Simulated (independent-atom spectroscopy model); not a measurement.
Calculated: angle-resolved photoelectron peak ratio of a uniform film on a substrate, with effective attenuation lengths from TPP-2M inelastic mean free paths (nominal band gaps) corrected for elastic scattering by the single-scattering albedo, Dirac-Hartree-Slater cross sections, magic-angle geometry in the dipole approximation. Angles are from the surface normal. Film InP (4.67 g/cm³) on Al₂O₃ (3.95 g/cm³), photon energy 1486.7 eV, peaks In 3d5/2 (film) and O 1s (substrate).

Attenuation lengths: 2.01 nm for the film peak in the film, 1.86 nm for the substrate peak in the film and 2.06 nm in the substrate.

**Question.** The model is R = R∞·[1 − exp(−d/(L_f cos θ))]/exp(−d/(L_s cos θ)), with L_f and L_s the lengths of the film and substrate peaks in the film, and R∞ = 1.208 the ratio of the two bulk signals. How thick is the film?

```csv
emission angle (°),film/substrate ratio
0,0.920
10,0.939
20,1.00
30,1.12
40,1.33
45,1.50
50,1.74
55,2.08
```

**Answer.** d = 1.1 nm. At normal emission 1 − exp(−d/L_f) = 0.422 and exp(−d/L_s) = 0.554, which gives R ≈ 0.920.
